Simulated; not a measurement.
hypothetical Pd (diamond)

```
Pd
1.0
    0.00000     2.90459     2.90459
    2.90459     0.00000     2.90459
    2.90459     2.90459     0.00000
Pd
2
Direct
  0.75000   0.75000   0.75000
  0.50000   0.50000   0.50000
```

Equation-of-state scan: isotropic scaling of the cell above, V₀ being its volume. Symmetry pins the atoms to their sites.

All values below come from PBE (plane waves to 420 eV, PAW, scalar-relativistic). k mesh 14×14×14 (Γ-centred), Fermi-Dirac smearing 0.05 eV. The energy includes the smearing's −TS. Compression counts positive. Pd is run without spin polarisation. Pd was placed on the diamond prototype; in this space group it isn't among the measured cells at hand, so it is a hypothetical phase, unless it forms under other conditions; the measured ambient cells at hand have space group No. 225. Pd was relaxed with its symmetry unable to fall. ΔE is measured from the relaxed starting cell. The last digit holds for this mesh only.

| V (Å³/atom) | ΔE (meV/atom) |
|---|---|
| 23.035 | 20.6 |
| 23.329 | 12.9 |
| 23.623 | withheld |
| 23.917 | 3.1 |
| 24.211 | 0.7 |
| 24.505 | 0.0 |
| 24.799 | 0.7 |
| 25.093 | 2.8 |
| 25.387 | 6.1 |
| 25.681 | 10.5 |
| 25.975 | 16.1 |

Question: Fit a third-order Birch-Murnaghan form (E₀, V₀, B₀, B₀′ free) to the given rows and predict ΔE at V = 23.623.

Answer: Least squares on the 10 given rows: ΔE = E₀ + (9V₀B₀/16)·y²·[2 + (B₀′ − 4)y], y = (V₀/V)^(2/3) − 1, with V₀ = 24.506 Å³/atom, B₀ = 65.92 GPa (160.2 GPa = 1 eV/Å³; the term in eV is multiplied by 1000), B₀′ = 5.12, E₀ = 0.01 meV/atom; root-mean-square residual 0.03 meV/atom. At 23.623 the fit gives 7.1 meV/atom; the calculation gives 7.1 meV/atom, the same to the digits shown. For the pressure the fit gives 2.7 GPa against the computed 2.7 GPa.

(Under strain, the slope of the energy per volume gives the stress and its curvature an elastic modulus.)
